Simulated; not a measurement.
MgS (rock salt, Fm-3m) under volume change, PBEsol in a plane-wave PAW code, scaled uniformly.

| V (Å³/atom) | E − E(relaxed) (meV/atom) | P (GPa) |
|---|---|---|
| 15.824 | 40.4 | 8.94 |
| 16.345 | 17.0 | 5.50 |
| 16.867 | 4.1 | 2.55 |
| 17.389 | 0.0 | 0.01 |
| 17.910 | 3.6 | -2.16 |
| 18.432 | 13.7 | -4.03 |
| 18.954 | 29.5 | -5.64 |

Question: What does a third-order Birch–Murnaghan fit give for V₀, B₀ and B′?

Answer: V₀ = 17.39 Å³/atom, B₀ = 78.1 GPa, B′ = 4.1.

The PBEsol relaxation kept the symmetry of its start; phonons on a q-mesh show no instability.

Potentials: the earlier of the program's two PAW sets. The files were generated under PBE; for other functionals the program regenerates the frozen cores, and for LDA and PBEsol the local potential too.
